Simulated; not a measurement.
Values for one crystal, relaxed and computed with an electronic-structure code at the PBEsol level (PAW); other levels are named.

Volume per atom: 33.67 Å³
Band gap: 5.23 eV (direct)
Formation energy from the elements (no fitted shifts): -1.96 eV/atom
Electron effective mass, band 1 of 2 at the edge: 1.3 along [100], 0.77 along [110], 0.55 along [111] (mₑ)
Bulk modulus (Birch–Murnaghan fit): 18.5 GPa
Pressure derivative B′: 5.3
Electron effective mass with spin–orbit coupling, band 1 of 2 at the edge: 1.3 along [100], 0.77 along [110], 0.56 along [111] (mₑ)

Q: Pick the material that matches.
A) CsCl, CsCl type
B) NaCl, CsCl type
C) NaCl, rock salt
D) MgO, CsCl type

A: A, CsCl, CsCl type

Space group Pm-3m (CsCl type). Symmetry was held in the PBEsol relaxation. The references are the lowest solids computed at this level, not always the standard phases (solids in place of the gases). Scalar-relativistic: spin–orbit coupling is off unless named, which matters more the heavier the elements.

Potentials: the earlier of the program's two PAW sets. The files were generated under PBE; for other functionals the program regenerates the frozen cores, and for LDA and PBEsol the local potential too.
